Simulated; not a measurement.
Na$_{2}$Te (anti-fluorite, Fm-3m) at seven volumes, the unnamed program at the PBE level (PAW), scaled uniformly. One row is withheld.

```
V (Å³/atom)  P (GPa)  gap on the k-mesh (eV)
-----------  -------  ----------------------
29.884          2.21                    2.29
30.869          1.35                    2.20
31.854          0.62                    2.11
32.839          0.00                    2.03
33.824         -0.53                    1.96
34.810         -0.98                    1.89
35.795             ?                       ?
```

Q: Fit the shown pressures and predict the withheld one.

A: P = (3/2)B₀(x^(7/2) − x^(5/2))[1 + (3/4)(B′ − 4)(x − 1)] with x = (V₀/V)^(2/3). Least squares on the six rows gives V₀ = 32.838 Å³/atom, B₀ = 19.1 GPa, B′ = 4.36. At V = 35.795, x = 0.9441 and P = -1.37 GPa. The run itself gave -1.37 GPa.

Q: Do the same for the gap.

A: A parabola in y = ln(V/V₀) gives E_g = 2.03 + (-2.5)y + (2)y² eV; at y = 0.0862 that is 1.83 eV. The run gave 1.82 eV.

The workflow started from an entry of the Crystallography Open Database (COD). Its standing as an ambient phase is unchecked. The cell was relaxed with PBE under the symmetry of its start; whether a distortion lowers the energy is not shown. Spin–orbit coupling is left out wherever it is not named.

Potentials: the later of the program's two PAW sets.
